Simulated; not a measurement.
SiBCN:
```cif
data_CBNSi
_chemical_formula_sum 'B1 Si1 C1 N1'
_space_group_name_H-M_alt 'P3m1'
_space_group_IT_number 156
_space_group_name_Hall 'P 3 -2"'
_cell_length_a 2.86167
_cell_length_b 2.86167
_cell_length_c 4.63498
_cell_angle_alpha 90.000
_cell_angle_beta 90.000
_cell_angle_gamma 120.000
loop_
_atom_site_label
_atom_site_type_symbol
_atom_site_symmetry_multiplicity
_atom_site_Wyckoff_symbol
_atom_site_fract_x
_atom_site_fract_y
_atom_site_fract_z
_atom_site_occupancy
B1 B 1 b 0.33333 0.66667 0.49141 1
Si1 Si 1 c 0.66667 0.33333 0.00172 1
C1 C 1 b 0.33333 0.66667 0.14590 1
N1 N 1 c 0.66667 0.33333 0.61096 1
```

Relaxed with PBEsol.

Task: Which orbitals make up the states near the band edges in plane-wave PAW PBEsol?

Result: Top 1 eV of the valence band: C 2p 73 %, N 2p 12 %, Si 3p 11 %. Bottom 1 eV of the conduction band: Si 3p 32 %, B 2p 18 %, N 2s 10 %, C 2p 9 %, B 2s 7 %, outside the projected shells 15 %. Projections are on Löwdin-orthogonalised atomic valence shells; empty p or d shells of many metals are not among them.

Task: Tabulate the density of states.

Result: States/eV per cell of 4 atoms, in 0.25 eV bins, energy from the valence-band maximum.

```csv
E (eV),total,N 2p,C 2p,B 2p
-7.85,0.82,0.24,0.21,0.07
-7.60,0.87,0.26,0.21,0.08
-7.35,1.15,0.37,0.26,0.14
-7.10,1.56,0.52,0.33,0.22
-6.85,0.97,0.35,0.20,0.15
-6.60,1.23,0.46,0.24,0.18
-6.35,1.38,0.53,0.28,0.20
-6.10,1.05,0.42,0.20,0.16
-5.85,1.15,0.45,0.24,0.17
-5.60,1.23,0.48,0.27,0.19
-5.35,1.41,0.54,0.32,0.22
-5.10,1.55,0.61,0.35,0.25
-4.85,1.72,0.73,0.36,0.31
-4.60,1.86,0.80,0.40,0.34
-4.35,1.85,0.74,0.46,0.33
-4.10,1.82,0.72,0.47,0.32
-3.85,1.60,0.61,0.44,0.27
-3.60,1.59,0.58,0.48,0.26
-3.35,2.03,0.70,0.68,0.31
-3.10,2.21,0.78,0.76,0.32
-2.85,1.91,0.70,0.67,0.25
-2.60,1.77,0.53,0.74,0.17
-2.35,1.41,0.33,0.69,0.09
-2.10,1.28,0.27,0.67,0.07
-1.85,1.14,0.23,0.63,0.05
-1.60,1.03,0.19,0.60,0.04
-1.35,0.79,0.14,0.48,0.02
-1.10,0.60,0.08,0.40,0.01
-0.85,0.52,0.06,0.36,0.01
-0.60,0.47,0.05,0.34,0.00
-0.35,0.39,0.04,0.30,0.00
-0.10,0.15,0.02,0.11,0.00
0.15,0.00,0.00,0.00,0.00
0.40,0.00,0.00,0.00,0.00
0.65,0.00,0.00,0.00,0.00
0.90,0.00,0.00,0.00,0.00
1.15,0.00,0.00,0.00,0.00
1.40,0.00,0.00,0.00,0.00
1.65,0.00,0.00,0.00,0.00
1.90,0.00,0.00,0.00,0.00
2.15,0.00,0.00,0.00,0.00
2.40,0.00,0.00,0.00,0.00
2.65,0.06,0.00,0.01,0.01
2.90,0.31,0.01,0.03,0.06
3.15,0.52,0.02,0.05,0.09
3.40,0.84,0.04,0.08,0.14
3.65,1.09,0.06,0.12,0.18
3.90,1.00,0.05,0.10,0.19
4.15,1.07,0.06,0.09,0.22
4.40,1.62,0.09,0.11,0.38
4.65,1.85,0.10,0.10,0.52
4.90,0.89,0.06,0.05,0.25
5.15,0.59,0.05,0.03,0.16
5.40,0.62,0.05,0.03,0.17
5.65,0.71,0.06,0.04,0.20
5.90,1.30,0.15,0.07,0.35
6.15,1.77,0.21,0.07,0.57
6.40,1.19,0.12,0.05,0.39
6.65,0.91,0.09,0.03,0.28
6.90,2.68,0.34,0.10,0.80
7.15,2.59,0.37,0.13,0.73
```

The start of the workflow was typed in or built on a structure type; neither database checked (COD, Materials Project) lists it. Whether it is the stable phase at ambient conditions was not checked. The cell was relaxed with PBEsol under the symmetry of its start; phonons on a q-mesh show no instability. The volume moved by -19 % from the start of the relaxation.

Potentials: the earlier of the program's two PAW sets. The files were generated under PBE; for other functionals the program regenerates the frozen cores, and for LDA and PBEsol the local potential too.
